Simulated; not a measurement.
Values for one crystal, relaxed and computed with PBE in a plane-wave PAW code; other levels are named.

Volume per atom: 35.43 Å³
Band gap: 0.83 eV (direct)
Pressure derivative B′: 4.5
Electron effective mass: 0.11, 0.11, 0.32 mₑ (principal values)
Hole effective mass: 0.092, 0.092, 0.52 mₑ (principal values)
Bulk modulus (Birch–Murnaghan fit): 38.5 GPa
Conduction-band minimum: at L (4 equivalent valleys)

Q: Which compound is it?
A. CaSe, rock salt
B. TePb, rock salt
C. PbSe, rock salt
D. LiBr, rock salt

A: B, TePb, rock salt

Space group Fm-3m (rock salt). The cell was relaxed with PBE under the symmetry of its start. The volume moved by -18 % from the start of the relaxation. Scalar-relativistic: spin–orbit coupling is off unless named, which matters more the heavier the elements.

Potentials: the later of the program's two PAW sets.
